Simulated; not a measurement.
A run. Input:

Input:
```yaml
crystal:
  lattice:
    - [3.6623089575, 0.0, 0.0]
    - [-1.8311544788, 3.1716525937, 0.0]
    - [0.0, 0.0, 11.7960800958]
  atoms:
    - { symbol: La, position: [0.0, 0.0, 0.0] }
    - { symbol: La, position: [0.0, 0.0, 0.5] }
    - { symbol: La, position: [0.3333333333, 0.6666666667, 0.25] }
    - { symbol: La, position: [0.6666666667, 0.3333333333, 0.75] }
kpoints:
  mp_grid: { grid: [13, 13, 4] }
  band_path:
    path:
      - [[0.0, 0.0, 0.0], [0.5, 0.0, 0.0], [0.3333333333, 0.3333333333, 0.0], [0.0, 0.0, 0.0], [0.0, 0.0, 0.5], [0.5, 0.0, 0.5], [0.3333333333, 0.3333333333, 0.5], [0.0, 0.0, 0.5]]  # Γ-M-K-Γ-A-L-H-A
      - [[0.5, 0.0, 0.5], [0.5, 0.0, 0.0]]  # L-M
      - [[0.3333333333, 0.3333333333, 0.5], [0.3333333333, 0.3333333333, 0.0]]  # H-K
    npoints: 12
basis: { xc_grid: 2 }
hamiltonian:
  xc: pbe
  dispersion: d3bj
  pseudopotentials: { kind: paw }
scf:
  n_extra_bands: 8
  convergence: { dr2_threshold: 0.0000000001 }
  occupations: { method: gaussian, width: 0.1 }
checkpoint: { write: metal.run }
output:
  forces: true
  stress: true
  eigenvalues: true
  cutoff_correction: 700 eV
  dos:
    e_range: [-15.0, 12.0]
    de: 0.05
    nscf_kmesh: { grid: [20, 20, 6] }
    projected: { site_lists: { cell: [La] } }
```

Output (shortened):

```
La: projections on atomic orbitals take those of the free atom [Kr 4d10] 4f0 5s2 5p6 5d1 6s2, of charge +0.00 (hamiltonian.pseudopotentials.projection_atoms) …
Pseudopotential: La, paw, valence charge 11
Functional definition: PBE
Crystal: 4 atoms, lattice volume = 137.018 Å³
Basis set: ecut = 420 eV, 2667 PW (Γ), exchange–correlation on 50×50×160 points (8 copies of the dense FFT grid, shifted against one another)
Bands: 30, of which v1, the nominal top of the filled ones, is band 22 counted from 1 (21 counted from 0)
Symmetry: 24 space group operations
Space group: P63/mmc (ITA 194), of the structure as read, at distance tolerance 5.2e-5 Å
k-points: 63 of 676
SCF iter   1: F=—  HF=-25002.108682 eV  |F-HF|=—  |Δ(HF+E_count)|=         —  Δρ=3.83e-3  dr2=2.16e-2  ethr=1.77e-3  ⟨swp⟩=6.7  Hψ=9532  notcnv=0
preconditioner: auto → Kerker (q_TF=auto, 2.258 Å⁻¹)
SCF iter   2: F=—  HF=-25002.105974 eV  |F-HF|=—  |Δ(HF+E_count)|=   2.71e-3  Δρ=2.45e-3  dr2=9.58e-3  ethr=4.91e-5  ⟨swp⟩=2.2  Hψ=3280  notcnv=0  defer=7
SCF iter   3: F=—  HF=-25002.105578 eV  |F-HF|=—  |Δ(HF+E_count)|=   3.96e-4  Δρ=4.06e-4  dr2=2.10e-4  ethr=2.18e-5  ⟨swp⟩=2.5  Hψ=2667  notcnv=0  defer=7
SCF iter   4: F=—  HF=-25002.105573 eV  |F-HF|=—  |Δ(HF+E_count)|=   5.46e-6  Δρ=9.18e-5  dr2=1.10e-5  ethr=4.77e-7  ⟨swp⟩=2.7  Hψ=3165  notcnv=0  defer=7
SCF iter   5: F=—  HF=-25002.105632 eV  |F-HF|=—  |Δ(HF+E_count)|=   5.96e-5  Δρ=3.03e-5  dr2=9.17e-7  ethr=2.49e-8  ⟨swp⟩=2.0  Hψ=2173  notcnv=0  defer=7
SCF iter   6: F=—  HF=-25002.105633 eV  |F-HF|=—  |Δ(HF+E_count)|=   8.09e-7  Δρ=8.64e-6  dr2=2.60e-7  ethr=2.08e-9  ⟨swp⟩=2.5  Hψ=3200  notcnv=0  defer=10
SCF iter   7: F=—  HF=-25002.105633 eV  |F-HF|=—  |Δ(HF+E_count)|=   1.35e-8  Δρ=2.20e-6  dr2=7.01e-9  ethr=5.92e-10  ⟨swp⟩=2.0  Hψ=2294  notcnv=0  defer=10
SCF iter   8: F=—  HF=-25002.105633 eV  |F-HF|=—  |Δ(HF+E_count)|=   2.19e-9  Δρ=4.35e-7  dr2=2.40e-10  ethr=1.59e-11  ⟨swp⟩=2.6  Hψ=3007  notcnv=0  defer=10
SCF iter   9: F=-25002.105633 eV  HF=-25002.105633 eV  |F-HF|=0.00e0  |Δ(HF+E_count)|=  5.82e-11  Δρ=6.54e-8  dr2=4.91e-12  ethr=1.00e-12  ⟨swp⟩=14.8  Hψ=9613  notcnv=0
SCF 1 converged in 9 iterations: F = -25002.105633 eV  dr2 = 4.91e-12
NSCF: frozen V_eff on 111 k-points
NSCF: frozen V_eff on 176 k-points
SCF converged after 9 iterations
Free energy (F): -25002.105633 eV
Harris-Foulkes:  -25002.105633 eV  (|F-HF|=0.00e0)
Internal energy: -25002.072955 eV  (E = F + TS)
E sigma→0 (E₀):  -25002.089294 eV
Entropy (-TS):   -0.032678 eV (-8.170 meV/atom)
Estimated correction to a cutoff of 700 eV: -0.002043 eV
Fermi energy:    12.135438 eV
--- Per-component energies (eV) ---
  E_band       = -130.337546
  E_kinetic    = 777.929966
  E_local      = -1227.352892  (includes V_loc(G=0)·N_el)
  E_nonlocal   = 378.937856
  E_hartree    = 392.335491
  E_xc         = -559.692222
  E_vxc        = -593.595759  (∫ρ·V_xc dr)
  E_paw        = -21663.512685  (= ΣΔE_a)
  E_vpaw       = -250.927729  (= ΣTr[D̂ρ^β])
  E_aug_tail   = -0.000001  (compensation charges beyond the density's cutoff)
  E_ewald      = -3098.935989
  E_disp       = -1.782479  (pairwise vdW)
  E_smearing   = -0.032678  (= −TS)
  E_closure    = 0.000000  (closes the sum)
  Σ components = -25002.105633   (vs F -25002.105633, Δ=0.00e0)
  [band-id]    e_kinetic+e_local+e_nonlocal+2·e_hartree+e_vxc+e_vpaw+e_augmentation_tail = -130.337578   (vs E_band -130.337546, Δ=-3.24e-5)
--- Forces (eV/Å), atoms counted from 1 ---
  atom   1  La     0.00000000     0.00000000     0.00000000
  atom   2  La     0.00000000     0.00000000     0.00000000
  atom   3  La     0.00000000     0.00000000     0.00000000
  atom   4  La     0.00000000     0.00000000     0.00000000
  max |Σ_I F_I| component: 3.01e-17 eV/Å
--- Stress (GPa, compression-positive) ---
        0.003222       0.000000       0.000000
        0.000000       0.003222       0.000000
        0.000000       0.000000      -0.000711
  P = ⅓ Tr σ = 0.0019 GPa (0.019 kbar)
--- Band table (eV; the first three rows and the last of 63) ---
  k-point 0: bands = ["-20.6657", "-20.5315", "-20.5227", "-20.3822", "-5.2160", "-4.3926", "-4.3837", "-3.6951", "-3.6951", "-3.5802", "-3.5802", "-3.5762", "-3.5762", "-3.4574", "-3.4574", "-3.4276", "8.9693", "10.2555", "10.3208", "10.3335", "12.6674", …
  k-point 1: bands = ["-20.6553", "-20.5810", "-20.4723", "-20.3935", "-5.1564", "-4.7173", "-4.0400", "-3.6863", "-3.6863", "-3.6234", "-3.6234", "-3.5324", "-3.5324", "-3.5071", "-3.4668", "-3.4668", "9.1051", "9.9551", "10.2883", "10.4308", "12.6708", …
  k-point 2: bands = ["-20.6257", "-20.6257", "-20.4253", "-20.4253", "-4.9839", "-4.9839", "-3.7271", "-3.7271", "-3.6612", "-3.6612", "-3.6612", "-3.6612", "-3.4932", "-3.4932", "-3.4932", "-3.4932", "9.4746", "9.4746", "10.3692", "10.3692", "12.8719", …
  k-point 62: bands = ["-20.3455", "-20.3455", "-20.3238", "-20.3238", "-4.8304", "-4.8304", "-4.7494", "-4.7494", "-4.4866", "-4.4866", "-4.3770", "-4.3770", "-3.9318", "-3.9318", "-3.8309", "-3.8309", "10.8559", "10.8559", "11.6970", "11.6970", "12.0801", …
```

Cost: around 100 core-seconds (rough) on shared cores.

Space group P6_3/mmc (dhcp (α-La type)). The cell was relaxed with PBE+D3(BJ) under the symmetry of its start. The pairwise dispersion correction was not fitted to metals. Spin–orbit coupling is left out wherever it is not named.

Potentials: the later of the program's two PAW sets.

The program is a plane-wave DFT code.
